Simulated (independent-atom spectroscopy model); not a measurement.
Model calculation of the refractive index n = 1 − δ + i β from Henke atomic scattering factors, independent atoms; the tables cover 30 eV to 30 keV.

The intended calculation: YTiSi, density 4.412 g/cm³, photon energy 1253.6 eV.

Task: This was typed. What does the program do?

```yaml
formula: YTiSi
density: 4.412   # g/cm3
photon_energy: 60000   # eV
```

Result: It refuses the input: photon energy outside the tables. The typed 60000 eV is above 30 keV. The sound input gives δ = 4.708e-04 and β = 8.583e-05.
